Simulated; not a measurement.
Crystals of one structure type (wurtzite) and one family of elements, relaxed and computed with an electronic-structure code at the r²SCAN level (PAW).

```
crystal  V (Å³/atom)  K_Hill (GPa)
-------  -----------  ------------
BN              5.89           391
AlN            10.40           210
GaN            11.37             ?
BP             11.67           170
BAs            13.66           141
GaAs           22.73          72.2
InP            25.77          68.1
```

Question: Fit a straight line to ln K against ln V and predict the withheld value.

Answer: Least squares on the 6 shown rows: ln K = -1.22 × ln V + (8.147), with a scatter of 3.8 %. For GaN this gives 178. The run itself gave 196, a miss of 9.2 % of that, well beyond the scatter: the line misses something about this case.

Not the usual ambient phase: BN, wurtzite; BP, wurtzite; BAs, wurtzite; GaAs, wurtzite; InP, wurtzite. All cells were relaxed under the symmetry of their starts (and spin orders); stability against distortions was not tested throughout. Scalar-relativistic: spin–orbit coupling is off unless named, which matters more the heavier the elements.

Potentials: the earlier of the program's two PAW sets. The files were generated under PBE; for other functionals the program regenerates the frozen cores, and for LDA and PBEsol the local potential too.
